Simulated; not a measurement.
InGaSbAs:
Space group Pmm2 (No. 25); a = 4.284 Å, b = 4.320 Å, c = 6.129 Å, α = β = γ = 90.00°

```
atom  site  symmetry       x       y       z
----  ----  --------  ------  ------  ------
In      1a       mm2  0.0000  0.0000  0.9825
As      1b       mm2  0.0000  0.5000  0.7337
Ga      1d       mm2  0.5000  0.5000  0.5165
Sb      1c       mm2  0.5000  0.0000  0.2704
```

Relaxed with PBEsol.

### Question
Which orbitals make up the states near the Fermi level in PBEsol in a plane-wave PAW code?

### Answer
Within 0.5 eV of the Fermi level: Sb 5p 43 %, As 4p 24 %, In 5p 13 %, Ga 4p 7 %, Ga 4s 5 %. Projections are on Löwdin-orthogonalised atomic valence shells; empty p or d shells of many metals are not among them.

### Question
Tabulate the density of states.

### Answer
States/eV per cell of 4 atoms, in 0.25 eV bins, energy from the Fermi level.

| E (eV) | total | As 4p | Sb 5p | In 5p |
|---|---|---|---|---|
| -7.85 | 0.00 | 0.00 | 0.00 | 0.00 |
| -7.60 | 0.00 | 0.00 | 0.00 | 0.00 |
| -7.35 | 0.00 | 0.00 | 0.00 | 0.00 |
| -7.10 | 0.00 | 0.00 | 0.00 | 0.00 |
| -6.85 | 0.27 | 0.06 | 0.05 | 0.00 |
| -6.60 | 0.71 | 0.16 | 0.13 | 0.01 |
| -6.35 | 2.83 | 0.60 | 0.54 | 0.10 |
| -6.10 | 2.64 | 0.56 | 0.52 | 0.11 |
| -5.85 | 1.98 | 0.45 | 0.38 | 0.06 |
| -5.60 | 1.60 | 0.35 | 0.32 | 0.05 |
| -5.35 | 1.24 | 0.27 | 0.24 | 0.04 |
| -5.10 | 0.99 | 0.22 | 0.19 | 0.04 |
| -4.85 | 0.74 | 0.17 | 0.13 | 0.02 |
| -4.60 | 0.60 | 0.15 | 0.10 | 0.02 |
| -4.35 | 0.51 | 0.15 | 0.07 | 0.02 |
| -4.10 | 0.47 | 0.15 | 0.06 | 0.02 |
| -3.85 | 0.43 | 0.15 | 0.05 | 0.02 |
| -3.60 | 1.62 | 0.56 | 0.33 | 0.26 |
| -3.35 | 2.95 | 0.93 | 0.75 | 0.49 |
| -3.10 | 2.42 | 0.77 | 0.62 | 0.38 |
| -2.85 | 3.20 | 1.06 | 0.82 | 0.46 |
| -2.60 | 3.25 | 1.13 | 0.83 | 0.45 |
| -2.35 | 3.72 | 1.34 | 0.97 | 0.51 |
| -2.10 | 3.20 | 1.17 | 0.87 | 0.46 |
| -1.85 | 2.49 | 0.82 | 0.80 | 0.41 |
| -1.60 | 2.62 | 0.82 | 0.94 | 0.44 |
| -1.35 | 2.30 | 0.63 | 0.94 | 0.36 |
| -1.10 | 1.88 | 0.48 | 0.83 | 0.28 |
| -0.85 | 1.54 | 0.38 | 0.73 | 0.25 |
| -0.60 | 1.26 | 0.27 | 0.67 | 0.21 |
| -0.35 | 0.49 | 0.13 | 0.25 | 0.07 |
| -0.10 | 0.09 | 0.02 | 0.05 | 0.01 |
| 0.15 | 0.05 | 0.01 | 0.01 | 0.01 |
| 0.40 | 0.18 | 0.03 | 0.02 | 0.02 |
| 0.65 | 0.50 | 0.08 | 0.05 | 0.04 |
| 0.90 | 0.82 | 0.15 | 0.07 | 0.08 |
| 1.15 | 1.33 | 0.24 | 0.13 | 0.17 |
| 1.40 | 1.98 | 0.33 | 0.24 | 0.30 |
| 1.65 | 3.06 | 0.48 | 0.43 | 0.48 |
| 1.90 | 3.05 | 0.42 | 0.50 | 0.47 |
| 2.15 | 2.69 | 0.36 | 0.44 | 0.41 |
| 2.40 | 2.70 | 0.38 | 0.43 | 0.42 |
| 2.65 | 1.59 | 0.21 | 0.26 | 0.25 |
| 2.90 | 1.61 | 0.21 | 0.22 | 0.31 |
| 3.15 | 2.20 | 0.29 | 0.27 | 0.49 |
| 3.40 | 2.78 | 0.33 | 0.31 | 0.72 |
| 3.65 | 3.33 | 0.38 | 0.40 | 0.99 |
| 3.90 | 3.53 | 0.39 | 0.48 | 1.15 |
| 4.15 | 2.94 | 0.37 | 0.38 | 0.84 |
| 4.40 | 2.80 | 0.34 | 0.34 | 0.80 |
| 4.65 | 3.53 | 0.42 | 0.45 | 0.90 |

The start of the workflow was typed in or built on a structure type; neither database checked (COD, Materials Project) lists it. Its standing as an ambient phase is unchecked. The cell was relaxed with PBEsol under the symmetry of its start; whether a distortion lowers the energy is not shown. Scalar-relativistic: spin–orbit coupling is off unless named, which matters more the heavier the elements.

Potentials: the earlier of the program's two PAW sets. The files were generated under PBE; for other functionals the program regenerates the frozen cores, and for LDA and PBEsol the local potential too.
